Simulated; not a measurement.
The relaxed structure here is a generated cell of Ir: the first start was made by placing the elements on the sites of a structure type, and the end was not matched to a known phase here, so it may be hypothetical. Known forms of Ir include space group No. 225.

One stationary structure of Ir. Space group P2₁/c (No. 14). All values below come from PBE (plane waves to 420 eV, PAW, scalar-relativistic).

```cif
data_Ir8
_chemical_formula_sum 'Ir8'
_space_group_name_H-M_alt 'P21/c'
_space_group_IT_number 14
_space_group_name_Hall '-P 2ybc'
_cell_length_a 5.21143
_cell_length_b 4.68485
_cell_length_c 5.06907
_cell_angle_alpha 90.000
_cell_angle_beta 104.683
_cell_angle_gamma 90.000
loop_
_space_group_symop_operation_xyz
  'x, y, z'
  '-x, -y, -z'
  '-x, y+1/2, -z+1/2'
  'x, -y+1/2, z+1/2'
loop_
_atom_site_label
_atom_site_type_symbol
_atom_site_symmetry_multiplicity
_atom_site_Wyckoff_symbol
_atom_site_fract_x
_atom_site_fract_y
_atom_site_fract_z
_atom_site_occupancy
Ir1 Ir 4 e 0.38875 0.16023 0.28440 1
Ir2 Ir 4 e 0.13680 0.65964 0.34994 1
```

- Volume per atom = 14.96 Å³
- Density = 21.33 g/cm³
- Band gap = no gap (metallic)
- Density of states at the Fermi level = about 1.0 states/eV/atom (0.05 eV Fermi–Dirac broadening, 9×10×10 k-mesh)
- Shortest distances = Ir–Ir 2.65 Å
- k-mesh = 9×10×10

Band energies at high-symmetry points (eV from the Fermi level; labels of this space group; no spin-orbit coupling), from −5 eV up to 1.9 eV:

```tsv
point	energies
Γ	-4.72 -4.37 -4.25 -4.13 -4.12 -3.76 -3.76 -3.29 -3.27 -2.95 -2.93 -2.83 -2.66 -2.53 -2.37 -2.31 -2.28 -2.01 -1.52 -1.23 -0.79 -0.55 -0.33 -0.04 -0.03 0.49 0.92 0.94
Z	-4.94 -4.94 -4.72 -4.72 -4.47 -4.47 -3.48 -3.48 -2.76 -2.76 -2.64 -2.64 -2.29 -2.29 -1.81 -1.81 -1.47 -1.47 -1.36 -1.36 -1.24 -1.24 -0.67 -0.67 -0.46 -0.46 0.55 0.55 0.99 0.99 1.56 1.56
D	-4.77 -4.77 -4.52 -4.52 -3.89 -3.89 -3.39 -3.39 -3.27 -3.27 -2.96 -2.96 -2.65 -2.65 -2.36 -2.36 -2.02 -2.02 -1.68 -1.68 -0.72 -0.72 -0.44 -0.44 0.43 0.43 0.63 0.63 1.06 1.06 1.15 1.15
B	-4.81 -4.81 -3.90 -3.90 -3.67 -3.67 -3.36 -3.36 -3.26 -3.26 -2.97 -2.97 -2.38 -2.38 -1.67 -1.67 -1.33 -1.33 -0.71 -0.71 -0.04 -0.04 0.32 0.32 0.56 0.56 0.93 0.93 1.67 1.67
A	-4.85 -4.85 -3.98 -3.98 -3.67 -3.67 -3.15 -3.15 -2.99 -2.99 -2.64 -2.64 -2.52 -2.52 -2.24 -2.24 -1.50 -1.50 -0.93 -0.93 -0.32 -0.32 0.13 0.13 0.40 0.40 0.72 0.72 0.91 0.91
E	-4.80 -4.80 -4.77 -4.77 -3.70 -3.70 -3.56 -3.56 -3.54 -3.54 -2.43 -2.43 -2.23 -2.23 -2.05 -2.05 -0.96 -0.96 -0.48 -0.48 -0.11 -0.11 0.29 0.29 0.67 0.67 0.82 0.82 1.40 1.40
C2	-4.36 -4.36 -4.07 -4.07 -3.72 -3.72 -3.51 -3.51 -3.17 -3.17 -2.39 -2.39 -2.23 -2.23 -2.08 -2.08 -1.44 -1.44 -0.65 -0.65 -0.23 -0.23 0.26 0.26 0.47 0.47 0.56 0.56 0.70 0.70
Y2	-4.85 -4.82 -4.80 -4.43 -4.30 -4.19 -4.12 -3.98 -3.90 -3.62 -3.58 -3.37 -2.97 -2.91 -2.91 -2.83 -2.80 -2.13 -1.84 -1.69 -1.30 -1.20 -1.06 -0.95 0.08 0.21 0.22 0.57 0.60 0.80 0.82
```

No spin polarisation in the result.

It was reached from a disturbed copy of a Pa-3 (No. 205) cell, against which it lies -0.19 eV/atom.
